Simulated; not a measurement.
A generated cell, in the space group of a known form (sites not compared), of YHg: Pm-3m (No. 221), cP2, CsCl type; a = b = c = 3.7049 Å, α = β = γ = 90.00°; Y 1a (0.000, 0.000, 0.000); Hg 1b (0.500, 0.500, 0.500). Calculation: r2SCAN (plane waves to 500 eV, PAW, scalar-relativistic). Element references, the lowest calculated here: Hg (P6₃/mmc, a hypothetical hcp form; real solid mercury is rhombohedral, R-3m), Y (P6₃/mmc).

Total energies (eV/atom, σ → 0; comparable only within this code, potentials and settings):

```tsv
phase	E (eV/atom)
YHg (Pm-3m)	-8844.373
Hg (P6₃/mmc)	-13827.824
Y (P6₃/mmc)	-3859.707
```

Task: What is the formation energy of this Pm-3m form of YHg from the elements?

Result: E_f = -8844.373 − [1 × (-3859.707) + 1 × (-13827.824)] / 2 = -0.61 eV/atom (-1.2 eV per formula unit).

A lower structure of this composition may exist.

Static energies, no anion corrections, no zero-point energy. Values are rounded to 0.01 eV/atom. Not shown to be the ambient phase of their composition (a lower form may be missing, and a cell relaxed within its start's symmetry can be a saddle point): YHg (Pm-3m). Spin-orbit coupling is missing from these energies, which matters for elements this heavy. The compounds carry no spin polarisation.
